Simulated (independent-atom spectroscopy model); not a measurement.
**X-ray fluorescence of FeMoP**

Material: FeMoP, density 8.512 g/cm³ (from a DFT-relaxed cell). Simulated primary fluorescence of a thick homogeneous sample (Sherman equation, xraylib cascade cross sections); no secondary enhancement or detector response. Only a fixed set of main lines is modelled (Kα, Kβ; from Sc Lℓ, Lη, Lα, Lβ1-4,6,15, Lγ1-3; from Gd Mα and Mβ, which are rough), and Siegbahn partners within 80 eV are merged at their weighted mean. Lines under 1 keV or 0.3 % are left out.

Conditions: 59.54 keV photons, incidence 90°, take-off 30° from the surface.

```csv
energy (keV),assignment,relative intensity,depth (μm)
6.400,"Fe Kα1,2",1.3,3.0
17.374,Mo Kα2,51.6,24
17.479,Mo Kα1,100.0,24
19.601,"Mo Kβ1,3",34.4,33
19.965,Mo Kβ2,5.4,34
```

The depth is the 1/e sampling depth of each line in this geometry.

Question: How do the shares of the listed intensity compare with the atomic fractions?

Answer: Mo: 99.3 % of the intensity, 33.3 % of the atoms; Fe: 0.7 % of the intensity, 33.3 % of the atoms. Excitation, fluorescence yield and absorption in the matrix differ from line to line. No peak is listed for P (not excited, outside the range or under the cut).
